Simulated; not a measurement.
## How far is this Co₅Si₆Ru from the hull?

All numbers below come from DFT PBE, scalar-relativistic, plane waves, PAW. All cells share a 420 eV cutoff and Γ-centred k meshes spaced at most about 0.3 Å⁻¹ (about 0.25 or finer for metals, 2π included). Spin is collinear in cells that carry moments; the others ran without spin or lost their moments.

The zero of energy is the elements' standard structures at the same level; no fitted shifts are applied.

Temperature and zero-point effects are left out. The magnetic state reached may not be the lowest.

The competitors are the elements and 13 reference phases of this chemical system (from databases or known types, among them Co2Si, Co3Ru, Co3Si, Co4Ru, CoRu, CoSi, CoSi2, CoSi3), relaxed at the same level; other known phases may be missing.

The candidate was reached from: Ru/Co ordered on a cell of SiRu.

```xyz
12
Lattice="2.8446 0.0000 0.0000 0.0000 2.8446 0.0000 0.0000 0.0000 16.5051" Properties=species:S:1:pos:R:3 pbc="T T T"
Si    1.4223    1.4223   12.3106
Si    1.4223    1.4223   14.9979
Si    1.4223    1.4223    1.5072
Si    1.4223    1.4223    4.1945
Si    1.4223    1.4223    6.8993
Si    1.4223    1.4223    9.6058
Co    0.0000    0.0000   10.9574
Co    0.0000    0.0000   13.6631
Co    0.0000    0.0000    2.8420
Co    0.0000    0.0000    5.5477
Co    0.0000    0.0000    8.2526
Ru    0.0000    0.0000    0.0000
```

Question: Is it stable, and against what?

Answer: Not stable. Its formation energy is -0.423 eV/atom. The lowest competing mixture at this composition is this:

```json
{"phase": "CoSi", "space group": "P2_13 (No. 198)", "source": "Materials Project", "share of atoms": "0.8333", "ΔE_f (eV/atom)": "-0.606"}
{"phase": "SiRu", "space group": "P2_13 (No. 198)", "source": "Materials Project", "share of atoms": "0.1667", "ΔE_f (eV/atom)": "-0.633"}
```

The mixture lies at -0.611 eV/atom, and the candidate lies 188 meV/atom above it (187 meV/atom from unrounded values). The candidate matches no cell in the subsets of the Crystallography Open Database and the Materials Project at hand. It is metastable at best. Whether it is a true minimum wasn't tested by phonons. It carries parallel moments up to 0.5 μB.
